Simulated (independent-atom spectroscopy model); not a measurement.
# TlF₃: microprobe k-ratios

Material: TlF₃, density 8.748 g/cm³ (from a cell in the Crystallography Open Database). Simulated microprobe data: single-scattering Monte Carlo (8000 tracks, Dirac elastic cross sections, Joy-Luo stopping), k-ratios against notional pure-element standards, absorption on the way out, no fluorescence or Coster-Kronig feeding. H to Be give no line. Absorption of lines under 1 keV comes from tables that are poor there, so their k-ratios are uncertain by tens of per cent; lines near an edge of the matrix are ill-defined too.

Input settings:

```yaml
task: "epma"
elements: ["Tl", "F"]
counts: [1, 3]
density: 8.748   # g/cm^3
beam_energy: 20.0   # keV
take_off_angle: 40   # deg
```

Beam 20 keV at normal incidence, take-off angle 40°.

| line | mass share (%) | k-ratio | k / mass fraction | escaping fraction | mean depth (nm) |
| --- | --- | --- | --- | --- | --- |
| Tl Mα | 78.2 | 0.725 | 0.93 | 0.70 | 330 |
| F Kα | 21.8 | 0.0749 | 0.34 | 0.17 | 360 |

Run: 0.60 s of CPU time on 1 thread of Intel(R) Xeon(R) Processor @ 2.60GHz (shared host), peak memory 0.87 GiB. The time includes the standards where they had not yet been cached.
